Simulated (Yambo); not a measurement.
Yambo run on a free-standing WSe$_{2}$ bilayer (symmetry P-3m1, slab cell 29.4 Å high). The wavefunctions come from this Quantum ESPRESSO step (PBE, PseudoDojo stringent norm-conserving files, scalar-relativistic):

```
&CONTROL
  calculation = 'nscf'
  pseudo_dir = './pseudo'
  outdir = './out'
/
&SYSTEM
  ibrav = 0
  nat = 6
  ntyp = 2
  ecutwfc = 104.0
  ecutrho = 416.0
  occupations = 'fixed'
  force_symmorphic = .true.
  nbnd = 228
  assume_isolated = '2D'
/
&ELECTRONS
  conv_thr = 6.000000000000001e-09
  diago_full_acc = .true.
  diago_thr_init = 1e-08
/
ATOMIC_SPECIES
Se 78.9710 Se.upf
W 183.8400 W.upf
CELL_PARAMETERS angstrom
  3.283685762527   0.000000000000   0.000000000000
 -1.641842881264   2.843755288394   0.000000000000
  0.000000000000   0.000000000000  29.400000000000
ATOMIC_POSITIONS crystal
Se   0.333333333000   0.666666667000  -0.166045552600
Se   0.333333333000   0.666666667000  -0.051440101900
Se   0.666666666333   0.333333333667   0.051440101900
Se   0.666666666333   0.333333333667   0.166045552600
W   0.666666666333   0.333333333667  -0.108731170500
W   0.333333333000   0.666666667000   0.108731170500
K_POINTS automatic
6 6 1 0 0 0
```

Yambo input:

```
rim_cut
gw0
dyson
el_el_corr
HF_and_locXC
ppa
em1d
rim_w
RandQpts= 1000000
RandGvec= 2 Ry
CUTGeo= "slab z"
EXXRLvcs= 104 Ry
VXCRLvcs= 416 Ry
Chimod= "HARTREE"
% BndsRnXp
 39 | 226 |
%
NGsBlkXp= 6 Ry
% LongDrXp
 1.0 | 1.0 | 0.0 |
%
RandGvecW= 1000 mRy
PPAPntXp= 27.2114 eV
% GbndRnge
 1 | 226 |
%
GTermKind= "BG"
DysSolver= "n"
ExtendOut
% QPkrange
 1 | 1 | 62 | 63 |
 4 | 4 | 62 | 63 |
 5 | 5 | 62 | 63 |
 7 | 7 | 62 | 63 |
%
```

k points by index: 1 = Γ, 4 = M, 5 = (0.167, 0.167), 7 = K.

The o-*.qp file then holds:

```
#    K-point    Band    Eo [eV]    E [eV]    E-Eo [eV]    Vxc [eV]    Vnlxc [eV]    Sc|Eo [eV]    Sc|E [eV]    dSc/dw|Eo [eV]    Re(Z)    Im(Z)
#
    1    62    0.000000    0.167713    0.167713    -15.79492    -16.26946    0.697959    0.642255    -9.046819    0.750476    -0.003073
    1    63    2.798008    3.464717    0.666709    -15.99647    -11.60504    -3.502666    -3.724718    -9.058544    0.750233    -0.003169
    4    62    -0.951652    -1.025585    -0.073932    -15.07671    -16.97662    1.802091    1.825976    -8.763056    0.756397    -0.003008
    4    63    2.328388    3.139377    0.810989    -17.37948    -12.14203    -4.139454    -4.426463    -9.624499    0.738696    -0.004127
    5    62    -0.932665    -0.789406    0.143259    -15.60717    -16.61405    1.198811    1.150137    -9.257807    0.746135    -0.003044
    5    63    1.278537    1.816643    0.538105    -14.62851    -10.70531    -3.209999    -3.385091    -8.849406    0.754584    -0.003163
    7    62    -0.082327    0.092863    0.175190    -15.38351    -15.58857    0.439058    0.380259    -9.140681    0.748539    -0.003073
    7    63    1.536230    2.219647    0.683417    -16.28885    -11.95039    -3.420906    -3.655041    -9.318419    0.744896    -0.003178
```
(The two width columns are left out.) Convergence of these settings isn't established.

Spin-orbit coupling is not included.

Geometry relaxed with PBE+D3(BJ).
